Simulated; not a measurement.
Each is relaxed and computed with PBEsol in a plane-wave PAW code. Which is the only metal?
A) SiBCN, P3m1 (B on 1b, Si on 1c, C on 1b, N on 1c)
B) SiCO4, I-4 (Si on 2a, C on 2c, O on 8g)
C) SiMo2C, P6_3/mmc (Si on 2d, Mo on 4f, C on 2a)
D) SiGeC2, P-4m2 (Si on 1a, C on 2g, Ge on 1c)

C, SiMo2C, P6_3/mmc (Si on 2d, Mo on 4f, C on 2a). SiMo2C: metal; SiGeC2: gap 1.38 eV (indirect); SiBCN: gap 2.40 eV (indirect); SiCO4: gap 6.96 eV (indirect). Typed or built starts, not in the databases checked: SiMo2C, P6_3/mmc (Si on 2d, Mo on 4f, C on 2a); SiGeC2, P-4m2 (Si on 1a, C on 2g, Ge on 1c); SiBCN, P3m1 (B on 1b, Si on 1c, C on 1b, N on 1c); SiCO4, I-4 (Si on 2a, C on 2c, O on 8g). All cells were relaxed under the symmetry of their starts (and spin orders); stability against distortions was not tested throughout. Rows with no word on spin ran without spin polarisation. Spin–orbit coupling is left out wherever it is not named.

Potentials: the earlier of the program's two PAW sets. The files were generated under PBE; for other functionals the program regenerates the frozen cores, and for LDA and PBEsol the local potential too.
